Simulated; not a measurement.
BiGaSe$_{3}$:
```
CELL_PARAMETERS angstrom
      3.99906     0.00000     0.00000
     -1.99953     3.46329     0.00000
      0.00000     0.00000    40.00000
ATOMIC_POSITIONS crystal
  Se 0.66667 0.33333 0.41392
  Ga 0.00000 0.00000 0.43959
  Se 0.00000 0.00000 0.49744
  Bi 0.33333 0.66667 0.54530
  Se 0.66667 0.33333 0.58608
```
The layer is periodic in x and y and isolated along z.

Relaxed with r²SCAN+D4. Special points in fractions of this cell's reciprocal vectors: Γ (0.000, 0.000, 0.000); M (0.500, 0.000, 0.000); K (0.333, 0.333, 0.000).

Q: List the band energies nearest the valence-band maximum at these points for the unnamed program at the r²SCAN+D4 level (PAW).

A: In eV from the valence-band maximum; about four levels below and three above (degenerate sets whole), none deeper than 8.9 eV; points with the same levels are listed once.

```json
[
 {"k": "Γ", "below": "-1.08 -1.08 -0.57 -0.41 -0.41", "above": "0.68 2.25 3.05 3.05"},
 {"k": "M", "below": "-2.50 -1.99 -0.96 -0.73", "above": "1.40 2.46 3.34"},
 {"k": "K", "below": "-2.53 -2.52 -1.20 -0.41", "above": "2.01 3.56 3.86"}
]
```

Space group P3m1 (polar In2Se3 (zinc-blende-like, planes Se-Ga-Se-Bi-Se)-type). The layer was typed in or built on a layer type; whether it exists free-standing was not checked. Symmetry was held in the r²SCAN+D4 relaxation; its stability against distortions is not shown here. Spin–orbit coupling is left out wherever it is not named.

Potentials: the later of the program's two PAW sets.
